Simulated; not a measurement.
Pt$_{3}$Rh: which magnetic state is lowest?

These are results of DFT r2SCAN, scalar-relativistic, plane waves, PAW, not measurements.

```cif
data_structure
_symmetry_space_group_name_H-M 'P 1'
_symmetry_Int_Tables_number 1
_cell_length_a 4.8047
_cell_length_b 4.8047
_cell_length_c 4.8047
_cell_angle_alpha 131.954
_cell_angle_beta 131.954
_cell_angle_gamma 70.302
_cell_volume 60.12
loop_
_atom_site_label
_atom_site_type_symbol
_atom_site_fract_x
_atom_site_fract_y
_atom_site_fract_z
_atom_site_occupancy
Rh1 Rh 0.00000 0.00000 0.00000 1
Pt1 Pt 0.75000 0.25000 0.50000 1
Pt2 Pt 0.25000 0.75000 0.50000 1
Pt3 Pt 0.50000 0.50000 0.00000 1
```

```
plane-wave cutoff                               : 500 eV
Γ-centred k-mesh                                : 16×16×16
occupation rule                                 : Gaussian smearing, 0.1 eV
list of starting moments (μB, in atom order)    : 2.5 2.5 2.5 2.5
check for lower electronic states after the SCF : off
```

All runs keep this geometry, which isn't relaxed for the lowest state (largest force there 0.000 eV/Å, pressure -0.8 GPa) and needn't be a stable compound; relaxing each order can shift differences of a few meV. Spin–orbit coupling is left out, which for heavy magnetic ions can matter as much as these differences. r2SCAN tends to overstate moments in metals, so a weak moment here may be absent in the real material. Site moments are spin moments in atom-centred spheres that scale with the neighbour distance. The states are those that the runs reached from these starts; a lower one can exist. No antiferromagnetic start is among these.

Question: Starts tried: no spin; large parallel starting moments. Which state comes out lowest, and what are the moments?

Answer: The lowest state is ferromagnetic, reached from the start “large parallel starting moments”, with site moments (μB) Rh +0.97, Pt +0.40 (×2), Pt +0.32.

```json
{"start": "no spin", "ends": "non-magnetic", "energy above lowest (meV/atom)": "11.7", "site moments (μB)": "none over 0.05", "gap on mesh (eV)": "metal", "P (GPa)": "-2.4"}
{"start": "large parallel starting moments", "ends": "ferromagnetic", "energy above lowest (meV/atom)": "0.00", "site moments (μB)": "Rh +0.97, Pt +0.40 (×2), Pt +0.32", "gap on mesh (eV)": "metal", "P (GPa)": "-0.8"}
```

Cost: 2 runs of about 12 core-minutes in all, on Arm Neoverse V1 (shared hosts).